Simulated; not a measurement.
The relaxed structure here is a generated cell of GaP: the first start was made by placing the elements on the sites of a structure type, and the end was not matched to a known phase here, so it may be hypothetical. Known forms of GaP include space group No. 216.

The end point of a relaxation of GaP. These are PBEsol (plane waves to 420 eV, PAW, scalar-relativistic) values and carry that method's errors.

```xyz
2
Lattice="3.1614 0.0000 0.0000 0.0000 3.1614 0.0000 0.0000 0.0000 3.1614" Properties=species:S:1:pos:R:3 pbc="T T T"
Ga     0.0000     0.0000     0.0000
P      1.5807     1.5807     1.5807
```

**Question.** Find the space group and the Wyckoff positions (tolerance 0.01 Å).

**Answer.** Space group Pm-3m (No. 221); a = 3.1614 Å, b = 3.1614 Å, c = 3.1614 Å, α = 90.00°, β = 90.00°, γ = 90.00°

| atom | site | symmetry | x | y | z |
|---|---|---|---|---|---|
| Ga | 1a | m-3m | 0.0000 | 0.0000 | 0.0000 |
| P | 1b | m-3m | 0.5000 | 0.5000 | 0.5000 |

This is the CsCl type.

**Question.** Give the shortest distances between elements (the closest pairs, up to four, under 3.6 Å).

**Answer.** Ga–P 2.74 Å; Ga–Ga 3.16 Å; P–P 3.16 Å.

The volume per atom is 15.80 Å³, the band gap comes out as no gap (metallic) and the density of states at the Fermi level is about 0.53 states/eV/atom (0.05 eV Fermi–Dirac broadening, 15×15×15 k-mesh).

No spin polarisation in the result.

The run could not lower the symmetry of its start; a shaken copy of this end point relaxes with PBEsol to C2 (No. 5) at a tolerance of 0.01 Å, I-4m2 (No. 119) at 0.1 Å, 0.27 eV/atom lower.
